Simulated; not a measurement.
Steps from a short run of molecular dynamics on a 1×1×1 supercell (4 atoms) of Mg₂TeS (ordering on zincblende), relaxed with r2SCAN; forces from PBEsol in a plane-wave code, 4×4×4 mesh, Fermi-Dirac smearing of 0.112 eV, a Langevin thermostat at fixed volume, set at 1300 K. Classical nuclei, no spin polarisation; a few dozen steps show the first response, not equilibrium. The structure comes from a prototype and may be hypothetical.

Cell vectors in Å:
```
 2.1375  1.2341  7.0422
-2.1375  1.2341  7.0422
 0.0000 -2.4681  7.0422
```

**Question.** At 6 fs the positions in Å are
```
S    0.047   0.026  -0.014
Te  -0.002  -0.001  10.589
Mg   0.000  -0.029  13.427
Mg  -0.057  -0.019   2.460
```
What are the forces, and how far does the free energy (smearing included) lie above that of step 0, with the atoms on their sites?

**Answer.** 7.8 meV an atom; forces in eV/Å:
```
S   -0.244  -0.213   0.061
Te  -0.297  -0.115   0.335
Mg   0.198   0.196  -0.122
Mg   0.342   0.132  -0.274
```

**Question.** At 12 fs the positions in Å are
```
S    0.077   0.050   0.001
Te  -0.012  -0.009  10.570
Mg  -0.007  -0.055  13.464
Mg  -0.083  -0.041   2.499
```
What are the forces, and how far does the free energy (smearing included) lie above that of step 0, with the atoms on their sites?

**Answer.** 24.9 meV an atom; forces in eV/Å:
```
S   -0.497  -0.418   0.159
Te  -0.436  -0.215   0.630
Mg   0.418   0.380  -0.273
Mg   0.515   0.252  -0.516
```

**Question.** At 18 fs the positions in Å are
```
S    0.086   0.066   0.023
Te  -0.026  -0.019  10.560
Mg  -0.013  -0.067  13.494
Mg  -0.088  -0.064   2.531
```
What are the forces, and how far does the free energy (smearing included) lie above that of step 0, with the atoms on their sites?

**Answer.** 38.1 meV an atom; forces in eV/Å:
```
S   -0.624  -0.533   0.178
Te  -0.414  -0.289   0.820
Mg   0.532   0.477  -0.353
Mg   0.505   0.345  -0.644
```

**Question.** At 24 fs the positions in Å are
```
S    0.083   0.075   0.060
Te  -0.050  -0.023  10.550
Mg  -0.017  -0.057  13.519
Mg  -0.080  -0.076   2.539
```
What are the forces, and how far does the free energy (smearing included) lie above that of step 0, with the atoms on their sites?

**Answer.** 41.3 meV an atom; forces in eV/Å:
```
S   -0.612  -0.532   0.008
Te  -0.192  -0.315   0.946
Mg   0.524   0.469  -0.396
Mg   0.281   0.379  -0.558
```

**Question.** At 36 fs the positions in Å are
```
S    0.022   0.092   0.134
Te  -0.108  -0.027  10.541
Mg   0.031  -0.021  13.533
Mg  -0.023  -0.081   2.516
```
What are the forces, and how far does the free energy (smearing included) lie above that of step 0, with the atoms on their sites?

**Answer.** 46.2 meV an atom; forces in eV/Å:
```
S    0.010  -0.368  -0.660
Te   0.663  -0.355   1.100
Mg  -0.067   0.316  -0.344
Mg  -0.606   0.407  -0.096
```

**Question.** At 48 fs the positions in Å are
```
S   -0.047   0.088   0.148
Te  -0.144  -0.016  10.516
Mg   0.069  -0.043  13.566
Mg  -0.020  -0.097   2.483
```
What are the forces, and how far does the free energy (smearing included) lie above that of step 0, with the atoms on their sites?

**Answer.** 81.1 meV an atom; forces in eV/Å:
```
S    0.566  -0.480  -0.920
Te   0.999  -0.566   1.236
Mg  -0.621   0.455  -0.526
Mg  -0.944   0.591   0.210
```

Timing: the PBEsol dynamics run behind this (4 atoms in its input) needed 3.2 min of wall time on 4 threads (processor not recorded). The command was `dft run input.yaml --threads 4 --pin off --max-ram 3686MiB --backend cpu --events-out ev --progress --plain --runs-dir out`. The program was a development build.
